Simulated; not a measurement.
InSe under strain: ¹¹³In nuclear quadrupole resonance

Cell: a structure deposited in the COD, relaxed with PBE at fixed cell and then changed (z stretched by 1 %, ions relaxed).

```
In Se
1.0
     4.05000    0.00000    0.00000
    -2.02500    3.50740    0.00000
     0.00000    0.00000   17.09930
In Se
4 4
Direct
  0.33333 0.66667 0.16801
  0.66667 0.33333 0.66801
  0.33333 0.66667 0.33199
  0.66667 0.33333 0.83199
  0.33333 0.66667 0.59306
  0.66667 0.33333 0.09306
  0.33333 0.66667 0.90694
  0.66667 0.33333 0.40694
```

Atoms are numbered from 1 in the order listed; like atoms form one site, named after its first atom.

Computed with an electronic-structure code: DFT, PBE, plane waves and PAW, scalar-relativistic, 420 eV cutoff, Γ-centred 13×13×3 k-points, Fermi–Dirac smearing 0.05 eV.

¹¹³In: I = 9/2, Q = 761.0 mb (year-2017 value). Static lattice, zero field.

Task: The simulated lines lie at 8.27, 16.5, 24.8, 33.1 MHz. What are |C_Q|, η and |V_zz| at In?

Result: For I = 9/2 and η = 0 the lines are |C_Q|/24 times 1, 2, 3 and 4; η shifts the lowest up most. Here |C_Q| = 198 MHz, η = 0.00 and |V_zz| = 10.78 × 10²¹ V/m². The calculation gives V_zz negative; the lines don't show the sign. The site has 3 Se at 2.67 Å; also 1 In at 2.80 Å.

An axis of threefold or higher order runs through In, so V_zz lies along it and η is zero.

Without spin–orbit coupling (the program notes it for In) the gradients can shift by some per cent, and by up to a factor of two, as the program warns. With a gap of 0.4 eV on this mesh, the gradients can still move by some per cent as the k-mesh gets denser.

The relaxation (5 steps) took 84 s of wall time (84 s of CPU time) and 0.94 GiB at its peak, on 1 thread of Intel Xeon 6975P-C (Granite Rapids) (x86_64; 16 cores open to the job, memory cap 3.0 GiB, no GPU), a shared host with a load of 0.5 a core.
